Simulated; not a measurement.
Input:

Input:
```yaml
crystal:
  lattice:
    - [0.0, 2.597286156, 2.597286156]
    - [2.597286156, 0.0, 2.597286156]
    - [2.597286156, 2.597286156, 0.0]
  atoms:
    - { symbol: Ru, position: [0.0, 0.0, 0.0] }
    - { symbol: Nb, position: [0.5, 0.5, 0.5] }
kpoints:
  mp_grid: { grid: [14, 14, 14] }
  band_path:
    path:
      - [[0.0, 0.0, 0.0], [0.5, 0.0, 0.5], [0.625, 0.25, 0.625]]  # Γ-X-U
      - [[0.375, 0.375, 0.75], [0.0, 0.0, 0.0], [0.5, 0.5, 0.5], [0.5, 0.25, 0.75], [0.5, 0.0, 0.5]]  # K-Γ-L-W-X
    npoints: 18
basis: { xc_grid: 2 }
hamiltonian:
  xc: pbe
  pseudopotentials: { paw: { folder: ./paw }, kind: paw }
scf:
  n_extra_bands: 8
  convergence: { dr2_threshold: 0.0000000001 }
  occupations: { method: gaussian, width: 0.1 }
checkpoint: { write: metal.run }
output:
  forces: true
  stress: true
  eigenvalues: true
  cutoff_correction: 700 eV
  dos:
    e_range: [-15.0, 12.0]
    de: 0.05
    nscf_kmesh: { grid: [21, 21, 21] }
    projected: { site_lists: { cell: [Nb, Ru] } }
```

Output (shortened):

```
Pseudopotential: Ru, paw, valence charge 16
Pseudopotential: Nb, paw, valence charge 13
Functional definition: PBE
Crystal: 2 atoms, lattice volume = 35.042 Å³
Basis set: ecut = 420 eV, 701 PW (Γ), exchange–correlation on 50×50×50 points (8 copies of the dense FFT grid, shifted against one another)
Bands: 23, of which v1, the nominal top of the filled ones, is band 15 counted from 1 (14 counted from 0)
Symmetry: 48 space group operations
Space group: Fm-3m (ITA 225), of the structure as read, at distance tolerance 3.3e-5 Å
k-points: 104 of 2744
SCF iter   1: F=—  HF=-10431.240856 eV  |F-HF|=—  |Δ(HF+E_count)|=         —  Δρ=1.08e-1  dr2=4.53e0  ethr=3.10e-3  ⟨swp⟩=5.3  Hψ=10409  notcnv=0  defer=1
preconditioner: auto → Kerker (q_TF=auto, 2.644 Å⁻¹)
SCF iter   2: F=—  HF=-10430.525975 eV  |F-HF|=—  |Δ(HF+E_count)|=   7.15e-1  Δρ=5.38e-2  dr2=1.07e0  ethr=3.10e-3  ⟨swp⟩=2.8  Hψ=4954  notcnv=0  defer=280
SCF iter   3: F=—  HF=-10430.309838 eV  |F-HF|=—  |Δ(HF+E_count)|=   2.16e-1  Δρ=7.99e-3  dr2=1.99e-2  ethr=3.10e-3  ⟨swp⟩=2.0  Hψ=3353  notcnv=0  defer=280
SCF iter   4: F=—  HF=-10430.308641 eV  |F-HF|=—  |Δ(HF+E_count)|=   1.20e-3  Δρ=1.44e-3  dr2=8.65e-4  ethr=6.87e-5  ⟨swp⟩=1.1  Hψ=3247  notcnv=0  defer=274
SCF iter   5: F=—  HF=-10430.308574 eV  |F-HF|=—  |Δ(HF+E_count)|=   6.67e-5  Δρ=4.03e-4  dr2=5.67e-5  ethr=2.98e-6  ⟨swp⟩=2.3  Hψ=3007  notcnv=0  defer=274
SCF iter   6: F=—  HF=-10430.308573 eV  |F-HF|=—  |Δ(HF+E_count)|=   1.17e-6  Δρ=6.89e-5  dr2=1.61e-6  ethr=1.95e-7  ⟨swp⟩=2.1  Hψ=3396  notcnv=0  defer=274
SCF iter   7: F=—  HF=-10430.308574 eV  |F-HF|=—  |Δ(HF+E_count)|=   5.57e-7  Δρ=1.21e-5  dr2=3.33e-8  ethr=5.55e-9  ⟨swp⟩=2.3  Hψ=3099  notcnv=0  defer=274
SCF iter   8: F=—  HF=-10430.308574 eV  |F-HF|=—  |Δ(HF+E_count)|=   1.35e-8  Δρ=2.15e-6  dr2=2.13e-9  ethr=1.15e-10  ⟨swp⟩=2.5  Hψ=3505  notcnv=0  defer=274
SCF iter  10: F=-10430.308574 eV  HF=-10430.308574 eV  |F-HF|=1.82e-12  |Δ(HF+E_count)|=  1.82e-11  Δρ=5.09e-8  dr2=7.28e-13  ethr=1.00e-12  ⟨swp⟩=9.2  Hψ=9119  notcnv=0
SCF 1 converged in 10 iterations: F = -10430.308574 eV  dr2 = 7.28e-13
NSCF: frozen V_eff on 110 k-points
NSCF: frozen V_eff on 286 k-points
SCF converged after 10 iterations
Free energy (F): -10430.308574 eV
Harris-Foulkes:  -10430.308574 eV  (|F-HF|=1.82e-12)
Internal energy: -10430.301623 eV  (E = F + TS)
E sigma→0 (E₀):  -10430.305098 eV
Entropy (-TS):   -0.006950 eV (-3.475 meV/atom)
Estimated correction to a cutoff of 700 eV: -0.003311 eV
Fermi energy:    18.099985 eV
--- Per-component energies (eV) ---
  E_band       = -206.096160
  E_kinetic    = 832.995057
  E_local      = -2322.657526  (includes V_loc(G=0)·N_el)
  E_nonlocal   = 512.847809
  E_hartree    = 795.806026
  E_xc         = -334.667474
  E_vxc        = -414.178884  (∫ρ·V_xc dr)
  E_paw        = -6585.532134  (= ΣΔE_a)
  E_vpaw       = -406.715428  (= ΣTr[D̂ρ^β])
  E_aug_tail   = 0.000735  (compensation charges beyond the density's cutoff)
  E_ewald      = -3329.094117
  E_smearing   = -0.006950  (= −TS)
  E_closure    =  0.000000  (closes the sum)
  Σ components = -10430.308574   (vs F -10430.308574, Δ=0.00e0)
  [band-id]    e_kinetic+e_local+e_nonlocal+2·e_hartree+e_vxc+e_vpaw+e_augmentation_tail = -206.096185   (vs E_band -206.096160, Δ=-2.49e-5)
--- Forces (eV/Å), atoms counted from 1 ---
  atom   1  Ru     0.00000000     0.00000000     0.00000000
  atom   2  Nb     0.00000000     0.00000000     0.00000000
  max |Σ_I F_I| component: 0.0 eV/Å
--- Stress (GPa, compression-positive) ---
        0.000075       0.000000       0.000000
        0.000000       0.000075       0.000000
        0.000000       0.000000       0.000075
  P = ⅓ Tr σ = 0.0001 GPa (0.001 kbar)
--- Band table (eV; the first three rows and the last of 104) ---
  k-point 0: bands = ["-54.1086", "-37.1584", "-24.1785", "-24.1785", "-24.1785", "-13.1461", "-13.1461", "-13.1461", "11.5821", "13.7694", "13.7694", "14.2264", "14.2264", "14.2264", "21.4297", "21.4297", "21.4297", "23.7415", "23.7415", "26.0527", …
  k-point 1: bands = ["-54.1084", "-37.1584", "-24.1788", "-24.1784", "-24.1784", "-13.1554", "-13.1498", "-13.1498", "11.7005", "13.8434", "13.8434", "14.2279", "14.2977", "14.2977", "21.2965", "21.3478", "21.3478", "23.4447", "23.4447", "26.2566", …
  k-point 2: bands = ["-54.1079", "-37.1583", "-24.1796", "-24.1782", "-24.1782", "-13.1815", "-13.1602", "-13.1602", "12.0469", "14.0629", "14.0629", "14.2413", "14.5082", "14.5082", "20.9305", "21.0963", "21.0963", "22.7080", "22.7080", "26.8133", …
  k-point 103: bands = ["-54.1041", "-37.1496", "-24.2208", "-24.2138", "-24.1791", "-13.2458", "-13.2232", "-13.2097", "13.9736", "14.8265", "14.8608", "15.1099", "16.7154", "17.4924", "18.6552", "19.6101", "20.0245", "20.2360", "21.9027", "22.6433", …
```

Cost: about 13 core-seconds (a rough figure) on shared cores.

The start of the workflow was typed in or built on a structure type; neither database checked (COD, Materials Project) lists it. COD files the formula under space group No. 123, 221, so this cell is another polymorph or a model. Its standing as an ambient phase is unchecked. Symmetry was held in the PBE relaxation; whether a distortion lowers the energy is not shown. The run is not spin-polarised. Its formation energy is positive at this level, so the cell may be metastable or incomplete. Scalar-relativistic: spin–orbit coupling is off unless named, which matters more the heavier the elements.

Potentials: the earlier of the program's two PAW sets.

The program is a plane-wave DFT code.
